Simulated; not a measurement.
Polymorphs of Ge, each relaxed with PBEsol in a plane-wave PAW code:

A: P6_3/mmc
a = 3.9976 Å, b = 3.9976 Å, c = 6.5941 Å, α = 90.00°, β = 90.00°, γ = 120.00°

```tsv
atom	site	symmetry	x	y	z
Ge	4f	3m.	0.6667	0.3333	0.0629
```

B: P4_32_12
a = 5.9293 Å, b = 5.9293 Å, c = 6.9551 Å, α = 90.00°, β = 90.00°, γ = 90.00°

| atom | site | symmetry | x | y | z |
|---|---|---|---|---|---|
| Ge | 4a | ..2 | 0.0886 | 0.0886 | 0.0000 |
| Ge | 8b | 1 | 0.1721 | 0.3694 | 0.2575 |

C: diamond (Fd-3m)
a = 5.6755 Å, b = 5.6755 Å, c = 5.6755 Å, α = 90.00°, β = 90.00°, γ = 90.00°

```json
[
 {"atom": "Ge", "site": "8b", "symmetry": "-43m", "x": "0.5000", "y": "0.5000", "z": "0.5000"}
]
```

Problem. Order them by energy per atom at 0 K (lowest first) at the level PBEsol.

Solution. C (+0 meV/atom), A (+16 meV/atom), B (+113 meV/atom)

Problem. Give each one's gap at the level PBEsol.

Solution. A no gap; B 0.40 eV; C no gap. Real germanium is a semiconductor in both the diamond (C) and the hexagonal (A) form: PBEsol wrongly closes their small gaps.

Not the usual ambient phase: A; B. All cells were relaxed under the symmetry of their starts (and spin orders); stability against distortions was not tested throughout. Spin–orbit coupling is left out wherever it is not named.

Energies hold the estimated change up to a 700 eV cutoff; steps of a few meV lie near the error of the meshes.

Potentials: the earlier of the program's two PAW sets. The files were generated under PBE; for other functionals the program regenerates the frozen cores, and for LDA and PBEsol the local potential too.
